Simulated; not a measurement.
MgTe in space group P4/nmm (No. 129; Mg on 2c, Te on 2a), LDA in a plane-wave PAW code, all energies at zero smearing, with the estimated change up to a 700 eV cutoff added, with one set of potentials and settings (totals compare only within such a set). Cell of 4 atoms (2 Mg, 2 Te): -17459.359 eV.

```tsv
element	reference phase	E (eV/atom)
Mg	P6_3/mmc, 2 atoms in the cell	-1901.6042
Te	P3_121, 3 atoms in the cell	-6827.2741
```

Formation energy per atom, worked out: (-17459.359 − 2×(-1901.6042) − 2×(-6827.2741))/4 = -0.401 eV/atom (-39 kJ per mol of atoms), at 0 K, without zero-point energy or fitted corrections.

The cell is a constructed one: a structure type filled with these elements; neither database checked (COD, Materials Project) lists it. COD files the formula under space group No. 186. Its standing as an ambient phase is unchecked. The LDA relaxation kept the symmetry of its start; whether a distortion lowers the energy is not shown. A crystal of weakly bound layers computed without a dispersion correction: the cell and the soft elastic constants depend strongly on that. The references are the lowest solids computed at this level, not always the standard phases. Scalar-relativistic: spin–orbit coupling is off unless named, which matters more the heavier the elements.

Potentials: the earlier of the program's two PAW sets. The files were generated under PBE; for other functionals the program regenerates the frozen cores, and for LDA and PBEsol the local potential too.
